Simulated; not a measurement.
Input file of a DFT run on Th3Rh with the program:

```yaml
crystal:
  lattice:
    - [4.7699282754, 0.0, 0.0]
    - [0.0, 4.7699282754, 0.0]
    - [0.0, 0.0, 4.7699282754]
  atoms:
    - { symbol: Th, position: [0.0, 0.5, 0.5] }
    - { symbol: Th, position: [0.5, 0.5, 0.0] }
    - { symbol: Th, position: [0.5, 0.0, 0.5] }
    - { symbol: Rh, position: [0.0, 0.0, 0.0] }
basis:
  ecutwfc: 420
  ecutrho_ratio: 4
kpoints:
  mp_grid: { grid: [8, 8, 8] }
hamiltonian:
  xc: pbesol
scf:
  occupations: { method: gaussian, width: 0.05 }
output:
  forces: true
  stress: true
  eigenvalues: true
```

The structure was built from a prototype; whether the compound forms in it isn't claimed.

The output:

```
Pseudopotentials: kind: paw
Pseudopotential: Th, paw, valence charge 12, recommended cutoff 420 eV (normal), Th.paw
Pseudopotential: Rh, paw, valence charge 17, recommended cutoff 420 eV (normal), Rh.paw
Crystal: 4 atoms, lattice volume = 108.526 Å³
Basis set: ecut = 420 eV, 2103 PW (Γ), exchange–correlation on 64×64×64 points (8 copies of the dense FFT grid, shifted against one another)
Bands: 32, of which v1, the nominal top of the filled ones, is band 27 counted from 1 (26 counted from 0)
Symmetry: 48 space group operations
Space group: Pm-3m (ITA 221), of the structure as read, at distance tolerance 4.8e-5 Å
k-points: 35 of 512
Initial density: superposition of atomic densities (neutral atoms: chi_scale 0, normalization atom), corrected by the library's trained network
Initial wavefunctions: pseudopotential atomic-orbital guess
Functional: x = pbesol(κ = 0.804, μ = 0.12346), c = pbesol(β = 0.046)
```

```
SCF iter   1: F=—  HF=-45506.861249 eV  |F-HF|=—  |Δ(HF+E_count)|=         —  Δρ=8.31e-3  dr2=1.50e-1  ethr=1.77e-3  ⟨swp⟩=5.5  Hψ=4671  notcnv=0
SCF iter   2: F=—  HF=-45506.847499 eV  |F-HF|=—  |Δ(HF+E_count)|=   1.38e-2  Δρ=3.47e-3  dr2=2.96e-2  ethr=2.83e-4  ⟨swp⟩=1.8  Hψ=1458  notcnv=0  defer=6
SCF iter   3: F=—  HF=-45506.842237 eV  |F-HF|=—  |Δ(HF+E_count)|=   5.26e-3  Δρ=7.13e-4  dr2=1.29e-3  ethr=5.59e-5  ⟨swp⟩=2.2  Hψ=1444  notcnv=0  defer=8
SCF iter   4: F=—  HF=-45506.841941 eV  |F-HF|=—  |Δ(HF+E_count)|=   2.96e-4  Δρ=1.64e-4  dr2=3.87e-5  ethr=2.44e-6  ⟨swp⟩=2.3  Hψ=1584  notcnv=0  defer=8
SCF iter   5: F=—  HF=-45506.841896 eV  |F-HF|=—  |Δ(HF+E_count)|=   4.56e-5  Δρ=4.00e-5  dr2=2.40e-6  ethr=7.30e-8  ⟨swp⟩=2.4  Hψ=1655  notcnv=0  defer=15
SCF iter   6: F=-45506.841896 eV  HF=-45506.841896 eV  |F-HF|=1.77e-8  |Δ(HF+E_count)|=   7.68e-8  Δρ=7.49e-6  dr2=5.60e-8  ethr=1.89e-10  ⟨swp⟩=9.0  Hψ=5781  notcnv=0
```

```
SCF 1 converged in 6 iterations: F = -45506.841896 eV  dr2 = 5.60e-8
SCF converged after 6 iterations
Free energy (F): -45506.841896 eV
E sigma→0 (E₀):  -45506.838347 eV
Entropy (-TS):   -0.007098 eV (-1.774 meV/atom)
Fermi energy:    16.468907 eV
--- Forces (eV/Å), atoms counted from 1 ---
  atom   1  Th     0.00000000     0.00000000     0.00000000
  atom   2  Th     0.00000000     0.00000000     0.00000000
  atom   3  Th     0.00000000     0.00000000     0.00000000
  atom   4  Rh     0.00000000     0.00000000     0.00000000
--- Stress (GPa, compression-positive) ---
       -3.759404       0.000000       0.000000
        0.000000      -3.759404       0.000000
        0.000000       0.000000      -3.759404
  P = ⅓ Tr σ = -3.7594 GPa (-37.594 kbar)
```

In short (PBEsol): pressure -3.8 GPa, gap on the mesh zero (metallic).

For elements this heavy, spin–orbit coupling would shift levels and gaps; it isn't included here.

Cost: of two timed runs behind this (PBEsol single point; inputs of 4 atoms), the shorter needed 1.6 s of wall time and the longer 4.3 s, on 4 threads (processor not recorded). The program was a development build.
